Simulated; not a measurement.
AlCuBr4:
Space group P-42c (No. 112); a = 5.773 Å, b = 5.773 Å, c = 10.557 Å, α = 90.00°, β = 90.00°, γ = 90.00°

```tsv
atom	site	symmetry	x	y	z
Al	2b	222.	0.5000	0.0000	0.2500
Cu	2f	-4..	0.5000	0.5000	0.5000
Br	8n	1	0.2623	0.2319	0.1259
```

Relaxed at zero pressure with r²SCAN in a plane-wave PAW code.

The volume is raised by 6 % and shape and atoms relax at that volume. What pressure results, and how do the axes share the change?

-0.6 GPa; a 3.1 %, b 3.1 %, c -0.4 %; the energy rises by 4 meV/atom.

The gap sampled on the k-mesh is 2.72 eV before. And after?

2.64 eV.

Give the new structure.


Space group P-42c (No. 112); a = b = 5.9544 Å, c = 10.5185 Å, α = β = γ = 90.00°

```tsv
atom	site	symmetry	x	y	z
Al	2b	222.	0.5000	0.0000	0.2500
Cu	2f	-4..	0.5000	0.5000	0.5000
Br	8n	1	0.2735	0.2288	0.1245
```

The phase is kept; no other phase was compared at this pressure.

The workflow started from a Materials Project entry (that database holds measured and hypothetical structures alike); the Crystallography Open Database files this formula in space group No. 112, but the cells were not matched. Whether it is the stable phase at ambient conditions was not checked. Symmetry was held in the r²SCAN relaxation; its stability against distortions is not shown here. The run is not spin-polarised. Spin–orbit coupling is left out wherever it is not named.

Potentials: the later of the program's two PAW sets.
